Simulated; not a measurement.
**antiAuCu3-structured Th3Rh**

Computed with an electronic-structure code (plane waves, PAW, 420 eV cutoff): PBEsol, scalar-relativistic, no spin polarisation, Γ-centred 8×8×8 mesh, 0.05 eV Gaussian smearing; PAW files: the program's generated set soft_2.

```xyz
4
Lattice="4.6947 0.0000 0.0000 0.0000 4.6947 0.0000 0.0000 0.0000 4.6947" Properties=species:S:1:pos:R:3 pbc="T T T"
Th    0.0000    2.3474    2.3474
Th    2.3474    2.3474    0.0000
Th    2.3474    0.0000    2.3474
Rh    0.0000    0.0000    0.0000
```

The cell came from substitution into a structure type; no database entry of this phase was matched, which doesn't show that none exists.

The cell above was scaled in volume, its shape and atoms being fixed by the lattice's symmetry. Energies are counted from the cell above.

| V (Å³/atom) | ΔE (meV/atom) | P (GPa) |
| --- | --- | --- |
| 24.83 | 11.1 | 3.7 |
| 25.35 | 2.5 | 1.7 |
| 25.87 | 0.0 | -0.1 |
| 26.39 | 2.9 | -1.7 |
| 26.90 | 10.8 | -3.2 |

**Question.** What do the points give for the equilibrium volume, the bulk modulus and its pressure derivative (third-order Birch–Murnaghan)?

**Answer.** V0 = 25.84 Å³/atom, B0 = 85 GPa, B0′ = 3.8.

B0·V0 = 84.8 GPa × 25.84 Å³ = 13.68 eV/atom sets the scale: near the minimum ΔE ≈ ½ B0 V0 x², with x = V/V0 − 1, and a pressure of 0.8 GPa squeezes the volume by about 1 %. At the ends of the curve: x = −3.9 % predicts 10.4 meV/atom and the run gives 11.1; x = +4.1 % predicts 11.5 meV/atom and the run gives 10.8. The curve is steeper than the parabola on the compressed side and flatter on the expanded side: the bulk modulus rises with pressure.

For elements this heavy, spin–orbit coupling would shift levels and gaps; it isn't included here. The run is a metal.

Time and hardware: 5 of the runs behind this (PBEsol single point; inputs of 4 atoms) needed 1.3 to 4.3 s of wall time each (median 1.5 s), on 4 threads (processor not recorded). The program was a development build.
